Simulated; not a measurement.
## Property card for two-dimensional ZrP$_{4}$Si$_{2}$

ZrP$_{4}$Si$_{2}$:
```yaml
crystal:
  lattice:
    - [3.61201, 0.00000, 0.00000]
    - [-1.80601, 3.12809, 0.00000]
    - [0.00000, 0.00000, 45.00000]
  atoms:
    - { symbol: P, position: [0.33333, 0.66667, 0.39429] }
    - { symbol: Si, position: [0.66667, 0.33333, 0.41571] }
    - { symbol: P, position: [0.66667, 0.33333, 0.46508] }
    - { symbol: Zr, position: [0.00000, 0.00000, 0.50000] }
    - { symbol: P, position: [0.33333, 0.66667, 0.53492] }
    - { symbol: Si, position: [0.33333, 0.66667, 0.58429] }
    - { symbol: P, position: [0.66667, 0.33333, 0.60571] }
```
The layer is periodic in x and y and isolated along z.

Method: DFT-PBE with PAW potentials. Lattice and atoms are relaxed at this level; other levels are named.

Structure:

```
Property                                    Result
-------------------------------------  -----------
In-plane lattice                       a = 3.612 Å
Distance between the outermost nuclei       9.51 Å
```

Electronic structure:

```
Property                         Value
----------------------------  --------
Electronic character          metallic
Work function                  5.07 eV
Gap with spin–orbit coupling      none
```

Phonons:

```
Property                                           Value
-----------------------------  -------------------------
Highest zone-centre frequency                   540 cm⁻¹
Dynamical stability at Γ       no clearly imaginary mode
```

Space group P-3m1 (MA2Z4 (octahedral core, outer Z over the far inner Z)-type). The layer was typed in or built on a layer type; whether it exists free-standing was not checked. The cell was relaxed with PBE under the symmetry of its start. The run is not spin-polarised. As this level gives no gap, phonon frequencies hold no LO–TO term and depend on the k-mesh and smearing (Fermi–Dirac, 0.1 eV here). Scalar-relativistic: spin–orbit coupling is off unless named, which matters more the heavier the elements.

Potentials: the later of the program's two PAW sets.
